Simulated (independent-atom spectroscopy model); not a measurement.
X-ray reflectivity of Cr / CaF₂ / SiC

Simulated: specular X-ray reflectivity by Parratt recursion with Névot-Croce roughness and Henke factors; no beam divergence or background; θ is the grazing angle of incidence, not 2θ. Photon energy 8047.8 eV; layers from the top.

```csv
layer,density (g/cm³),thickness (nm),roughness of its top (nm)
Cr,6.21,21.6,0.47
CaF₂,2.76,4.94,0.9
SiC,3.21,substrate,0.48
```

(θ (°), log₁₀ R): (0.090, -0.02), (0.130, -0.04), (0.170, -0.05), (0.210, -0.07), (0.250, -0.09), (0.290, -0.14), (0.330, -0.24), (0.370, -0.60), (0.410, -1.32), (0.450, -1.12), (0.490, -1.42), (0.530, -2.15), (0.570, -1.92), (0.610, -1.82), (0.650, -2.11), (0.690, -2.66), (0.730, -2.58), (0.770, -2.42), (0.810, -2.54), (0.850, -2.86), (0.890, -3.12), (0.930, -3.05), (0.970, -2.96), (1.010, -3.04), (1.050, -3.31), (1.090, -3.60), (1.130, -3.48), (1.170, -3.35), (1.210, -3.46), (1.250, -3.80), (1.290, -3.99), (1.330, -3.78), (1.370, -3.73), (1.410, -3.92), (1.450, -4.23), (1.490, -4.22), (1.530, -4.11), (1.570, -4.18), (1.610, -4.37), (1.650, -4.48), (1.690, -4.48), (1.730, -4.53), (1.770, -4.62), (1.810, -4.66), (1.850, -4.72), (1.890, -4.85), (1.930, -4.94), (1.970, -4.92), (2.010, -4.94), (2.050, -5.08)

The reflectivity stays below one half from 0.37° on. Away from its ends the grid shows 8 minima deeper than 0.02 in log₁₀ R, and log₁₀ R is -5.1 at 2.05°.
